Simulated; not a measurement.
Si in space group P6_3/mmc (No. 194; Si on 4f) under volume change, PBE+D3(BJ) in a plane-wave PAW code, shape and atoms relaxed at each volume.

| V (Å³/atom) | E − E(relaxed) (meV/atom) | P (GPa) | gap on the k-mesh (eV) |
|---|---|---|---|
| 18.114 | … | … | … |
| 18.711 | 23.1 | 6.55 | 0.25 |
| 19.309 | … | … | … |
| 19.906 | 0.0 | 0.00 | 0.39 |
| 20.503 | 4.8 | -2.52 | 0.46 |
| 21.100 | 18.2 | -4.58 | 0.52 |
| 21.697 | 38.5 | -6.21 | 0.57 |

Task: Complete the blanks.

Result: 
- 19.309, E − E(relaxed) (meV/atom): 5.4
- 19.309, P (GPa): 3.00
- 19.309, gap on the k-mesh (eV): 0.32
- 18.114, E − E(relaxed) (meV/atom): 55.0
- 18.114, P (GPa): 10.71
- 18.114, gap on the k-mesh (eV): 0.16

Task: What does a third-order Birch–Murnaghan fit give for V₀, B₀ and B′?

Result: V₀ = 19.91 Å³/atom, B₀ = 90.0 GPa, B′ = 5.0.

Task: How does the gap respond to pressure near equilibrium?

Result: dE_g/d ln V ≈ 2.2 eV, so dE_g/dP = −(dE_g/d ln V)/B₀ ≈ -25 meV/GPa (for the gap sampled on this mesh).

The workflow started from a Materials Project entry (that database holds measured and hypothetical structures alike); the Crystallography Open Database copy checked does not list it. It is not the phase usual at ambient conditions (space group No. 227). The PBE+D3(BJ) relaxation kept the symmetry of its start; whether a distortion lowers the energy is not shown.

Potentials: the later of the program's two PAW sets.
